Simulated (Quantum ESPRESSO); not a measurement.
```
MoSe2
1.0
    3.36645     0.00000     0.00000
   -1.68322     2.91543     0.00000
    0.00000     0.00000    16.30000
Se Mo
2 1
Direct
  0.00000   0.00000   0.90005
  0.00000   0.00000   0.09995
  0.33333   0.66667   0.00000
```

The PBEsol cell relaxed from Materials Project entry mp-1634 was given a biaxial strain of +3 % in the plane, and the atoms were relaxed again, with the Coulomb interaction truncated along z.

**Question.** What does PBE (stringent potentials; Quantum ESPRESSO, PseudoDojo norm-conserving, 104 Ry, without SOC) give for the electronic structure near the Fermi level?

**Answer.** The PBE gap is direct, 1.29 eV at K. The valence-band maximum lies 5.43 eV below the vacuum level. Spin-orbit splittings are left out.
